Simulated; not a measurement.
Si$_{3}$N$_{4}$ (P6_3/m), relaxed and computed with several functionals (plane waves, PAW).

```tsv
functional	a (Å)	c (Å)	V (Å³/atom)	gap (eV)	ΔH_f (eV/atom)	B₀ by P(V) fit (GPa)	electron conductivity mass (mₑ)
PBE	7.663	2.926	10.63	4.25	-1.05	233	0.50
PBEsol	7.625	2.910	10.47	4.19	-1.21	242	0.49
r²SCAN	7.606	2.906	10.40	4.99	-1.27	254	0.49
```

All cells were relaxed under the symmetry of their starts (and spin orders); stability against distortions was not tested throughout.

Potentials: the earlier of the program's two PAW sets. The files were generated under PBE; for other functionals the program regenerates the frozen cores, and for LDA and PBEsol the local potential too.

The program is a plane-wave DFT code.

Formation energies count from the lowest solids of the elements computed at the same level, not from gases.
